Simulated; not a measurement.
Screening note. The energy that a pulse needs to warm a small volume, and the thermal time constant, scale with heat capacity per volume.

The yardstick is AlN (wurtzite). A cube of 20 nm edge is warmed by 50 K from 300 K, with the heat capacity held at its 300 K value. All rows have a gap.

Computed with a plane-wave PAW program. C_V, highest phonon, zero-point energy, vibrational entropy: PBE, harmonic phonons over the whole zone; volume per atom: PBE, relaxed cell. The D3 dispersion term is added in values of the rows hexagonal BN.

Started from generated or typed cells, with no claim that the phase is known: 4H-GaN. Runs started from generated or typed cells of the structure named: AlN (wurtzite); BAs; hexagonal BN; AlAs; AlN (zinc blende). Over 15 meV/atom above the lowest phase of their formula at hand: AlN (zinc blende) (24 meV/atom, r²SCAN). Spin–orbit coupling is left out unless named.

```
crystal                    C_V at 300 K (J/(K·mol of atoms))  V (Å³/atom)  highest phonon (cm⁻¹)  zero-point energy (meV/atom)  vibrational entropy at 300 K (J/(K·mol of atoms))
-------------------------  ---------------------------------  -----------  ---------------------  ----------------------------  -------------------------------------------------
AlN (wurtzite), reference                               15.5        10.65                    882                            95                                               10.7
4H-GaN                                                  18.1        11.76                    693                            74                                               17.0
BAs (zinc blende)                                       17.4        13.90                    712                            79                                               16.1
hexagonal BN                                            10.0         9.00                   1590                           153                                                7.6
AlAs (zinc blende)                                      22.2        23.50                    381                            42                                               28.0
AlN (zinc blende)                                       15.5        10.67                    868                            95                                               10.6
```

Working rules: share of the Dulong–Petit value = C_V/24.94; C per volume = C_V/(0.6022 V); energy = C per volume × edge³ × ΔT, with 1 nm³ = 10⁻²¹ cm³.

Question: Compute share of 3R, heat capacity per volume and energy for AlN (zinc blende), showing the steps.

Answer: 
1. share of 3R: 100 × 15.5/24.94 = 62 %
2. heat capacity per volume: 15.5/(0.6022 × 10.67) = 2.412 J/(K·cm³)
3. energy: 2.412 × 20³ × 50 × 10⁻⁶ = 0.96 fJ

Question: Which order results for heat capacity per volume (lowest first)?

Answer: The same steps for every row:

```
crystal                    share of 3R (%)  C per volume (J/(K·cm³))  energy (fJ)
-------------------------  ---------------  ------------------------  -----------
AlN (wurtzite), reference               62                     2.417         0.97
4H-GaN                                  73                     2.556          1.0
BAs (zinc blende)                       70                     2.079         0.83
hexagonal BN                            40                     1.845         0.74
AlAs (zinc blende)                      89                     1.569         0.63
AlN (zinc blende)                       62                     2.412         0.96
```

In order of heat capacity per volume, lowest first: AlAs (1.569 ± 0.084), hexagonal BN (1.845 ± 0.099), BAs (2.079 ± 0.11), AlN (zinc blende) (2.412 ± 0.13) ≈ AlN (wurtzite) (2.417 ± 0.13) ≈ 4H-GaN (2.556 ± 0.14). The ± follows from allowances picked for this note (C_V 2 %, volume per atom 4 %, 3 % for the model), carried to first order and added in quadrature; ≈ joins neighbours closer than their two ± added in quadrature. 3 of the 5 others clearly beat the reference on this figure.

Question: How does share of 3R go with zero-point energy in this set, and what is the usual reason?

Answer: Share of 3R falls with zero-point energy in these rows (rank correlation −1.00 over 6 rows). The usual reason: stiff, high-frequency modes are frozen out at room temperature.

Constant-volume harmonic values; C_P is higher, by little in stiff crystals and by several percent in soft ones. Where several phases of a formula are at hand, those over 0.1 eV/atom above the lowest were not drawn (by r²SCAN where it compared them, else by the largest value; a layered or molecular lowest phase counts only with a dispersion term); other phases could lie lower still. Rows were sampled with a lean to familiar crystals, related or not, whatever their agreement with measurement; tables with many equal figures were not kept. Limits of the draw: crystals with a gap; no unfamiliar magnets, and cubic perovskites only if shown or known to be stable. As a rule kept out of such tables: 4f compounds, open-shell compounds run without a Hubbard term, cells found unstable in the tests at hand, cells close to a higher symmetry, and runs set to a pressure or over 12 % in volume from the crystal's fullest run.
